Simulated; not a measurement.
**Al2Pd: what symmetry allows forces and stress to be**

```yaml
crystal:
  lattice:
    - [0.00000, 2.94954, 2.94954]
    - [2.94954, 0.00000, 2.94954]
    - [2.94954, 2.94954, 0.00000]
  atoms:
    - { symbol: Al, position: [0.22457, 0.27543, 0.27543] }
    - { symbol: Al, position: [0.75000, 0.75000, 0.75000] }
    - { symbol: Pd, position: [0.00000, 0.00000, 0.00000] }
```

Method: DFT PBEsol, scalar-relativistic, plane waves, PAW.

Plane waves to 420 eV, a k mesh through Γ of 12×12×12 on the computed 3-atom cell and Gaussian smearing (0.10 eV); no spin polarisation.

This distorted cell has space group Imm2, with 4 operations.

Question: Without a calculation: in which directions can each atom feel a force?

Answer: A force must be left unchanged by every operation that keeps its atom in place, so it lies in the space that those operations leave fixed. Atoms that the group maps onto each other feel forces of one size.
```json
{"atom": "Al1", "site symmetry": "mm2", "operations at the site": "4", "equivalent to atom": "1", "allowed force (Cartesian)": "along (1.00, 0.00, 0.00)"}
{"atom": "Al2", "site symmetry": "mm2", "operations at the site": "4", "equivalent to atom": "2", "allowed force (Cartesian)": "along (1.00, 0.00, 0.00)"}
{"atom": "Pd3", "site symmetry": "mm2", "operations at the site": "4", "equivalent to atom": "3", "allowed force (Cartesian)": "along (1.00, 0.00, 0.00)"}
```

That leaves 3 independent force components of 9, tied by 1 condition that the forces sum to zero, so 2 remain. A relaxation in this cell that keeps the symmetry moves the atoms in these directions alone.

Question: And the stress tensor?

Answer: It must be invariant under the point group, which leaves 3 independent components: xz, xy vanish; yy = zz.

Question: Do the computed values obey this?

Answer: Yes. Forces (eV/Å):
```
Al1 -0.873  0.000  0.000
Al2  0.309  0.000  0.000
Pd3  0.565  0.000  0.000
```

Stress (GPa, compression positive, xx yy zz yz xz xy): 0.22 -0.16 -0.16 -3.12 0.00 0.00. The program imposes the same operations on density, forces and stress, so this confirms the analysis and is no independent test of the calculation.

Cost: the PBEsol single point behind this (3 atoms in its input) needed 9.1 s of wall time on one thread (processor not recorded). The command was `dft run input.yaml --threads 1 --pin off --max-ram 1331MiB --backend cpu --events-out ev --progress --plain --runs-dir out`. The program was a development build.
